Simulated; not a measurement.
Formation energies at 0 K from plane-wave PAW PBE, against the elements in the same set-up, with no fitted corrections:

| phase | ΔH_f (eV/atom) |
|---|---|
| Te3Pt2, R-3m (Pearson symbol hR10) | -0.379 |
| TePt, R-3m (Te on 6c, Pt on 6c) | -0.339 |
| Te2Pt, P-3m1 (Te on 2d, Pt on 1a) | -0.391 |

Q: Is Te2Pt, P-3m1 (Te on 2d, Pt on 1a) stable against these phases and the elements?

A: The lowest competing mixture is 0.83 Te3Pt2 + 0.17 Te (fractions of atoms) at -0.316 eV/atom, so it lies 75 meV/atom below it and is stable within this set. The full set behind this holds at least three quarters of the ordered compounds of these elements in the selection from the Crystallography Open Database that was checked; others could change the result.

Standing as an ambient phase not checked: Te3Pt2, R-3m (Pearson symbol hR10); TePt, R-3m (Te on 6c, Pt on 6c). Weakly bound layers, chains or molecules computed without a dispersion correction, so cells and soft constants are ill determined: Te2Pt, P-3m1 (Te on 2d, Pt on 1a); Te3Pt2, R-3m (Pearson symbol hR10); TePt, R-3m (Te on 6c, Pt on 6c). All cells were relaxed under the symmetry of their starts (and spin orders); stability against distortions was not tested throughout. Rows with no word on spin ran without spin polarisation. Scalar-relativistic: spin–orbit coupling is off unless named, which matters more the heavier the elements.

Potentials: the earlier of the program's two PAW sets.

Formation energies count from the lowest solids of the elements computed at the same level, not from gases.
